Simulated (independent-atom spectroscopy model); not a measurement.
Simulated: refractive index n = 1 − δ + i β from Henke atomic scattering factors, independent atoms; the tables cover 30 eV to 30 keV.

The intended calculation: Rb₂YTlF₆, density 4.183 g/cm³, photon energy 8047.8 eV.

Q: This was typed. What does the program do?

```yaml
formula: Rb6YTlF2
density: 4.183   # g/cm3
photon_energy: 8047.8   # eV
```

A: It runs and returns δ = 1.123e-05, β = 6.436e-07. The atom counts were typed in reverse order, Rb₆YTlF₂ for Rb₂YTlF₆. The sound input gives δ = 1.129e-05 and β = 6.531e-07.
